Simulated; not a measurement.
Single sheet of Hf₂NO₂ (a trial structure of the M2XT2 fcc type):

```xyz
5
Lattice="3.2143 0.0000 0.0000 -1.6071 2.7836 0.0000 0.0000 0.0000 34.0000" Properties=species:S:1:pos:R:3 pbc="T T F"
Hf    0.0000    1.8558   18.3356
Hf    1.6071    0.9279   15.6644
N     0.0000    0.0000   17.0000
O     1.6071    0.9279   19.3260
O     0.0000    1.8558   14.6740
```

The calculation used DFT PBE+D3(BJ), scalar-relativistic, plane waves, PAW. Cutoff 420 eV; k points 12×12×1 on the computed 10-atom cell (Γ-centred); Gaussian smearing, width 0.10 eV; no spin polarisation. The sheet is isolated along c (Coulomb cut-off).

Two copies are stacked at this cell; shifts count in fractions of a and b, turns are about the origin, and heights relax. Binding counts from two free sheets, negative where bound; one atom of each layer keeps its place in the plane.

(1) Order the stackings from most to least strongly bound.
A. Upper layer shifted by (0.333, 0.667)
B. Upper layer shifted by (0.667, 0.333)
C. Upper layer shifted by (0, 0)
D. Upper layer turned by 180 degrees and shifted by (0, 0)

Spin–orbit coupling is left out, which can shift energies with elements as heavy as these. Spin polarisation was left out, and a magnetic state may lie lower.

Results:

(1) C (-40.5 meV/Å²), B (-28.5 meV/Å²), D (-21.7 meV/Å²), A (-21.5 meV/Å²).

Wall times, where recorded: PBE+D3(BJ) cell relaxation (5 atoms), 4.1 min on one thread of Intel Xeon at 2.5 GHz (Skylake/Cascade Lake); PBE+D3(BJ) relaxation (4 runs, 10 atoms), 6.1 to 9 min each on 2 threads of Arm Neoverse V2. Each time covers all that its run computed. The hosts were shared, and the program was a development build.
